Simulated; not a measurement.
This cell of FeCo (CsCl type) is off equilibrium:

```xyz
2
Lattice="2.8450 0.0000 0.0000 0.0000 2.8450 0.0000 0.0000 0.0000 2.8450" Properties=species:S:1:pos:R:3 pbc="T T T"
Fe     0.0854     0.0854     0.0854
Co     1.4225     1.4225     1.4225
```

Computed with PBE (plane waves to 420 eV, PAW, scalar-relativistic). k mesh 13×13×13 (Γ-centred), Fermi-Dirac smearing 0.05 eV. E stands for the smeared free energy. Compression counts positive. With partly filled bands, energies and forces of such displacements shift with the k mesh and the smearing. FeCo was relaxed with its symmetry unable to fall. Relaxed FeCo ends ferromagnetic. The PAW data are the program's earlier set. Other magnetic orders were not checked, so this need not be the ground state.

**Question.** Predict the force on every atom, in eV/Å.

**Answer.** 
| atom | Fx | Fy | Fz |
|---|---|---|---|
| Fe1 | -0.572 | -0.572 | -0.572 |
| Co2 | 0.572 | 0.572 | 0.572 |

**Question.** Give the stress tensor in GPa and the pressure.

**Answer.** 
```
    1.3      0.7      0.7
    0.7      1.3      0.7
    0.7      0.7      1.3
```
The pressure, a third of the trace, is 1.3 GPa.

**Question.** In it atom 1 sits (0.085, 0.085, 0.085) Å away from its relaxed site. What is its energy relative to the relaxed cell?

**Answer.** 71 meV/cell.

(A displaced cell: forces are minus the slopes of the energy, force constants its curvatures, and phonons follow from these.)
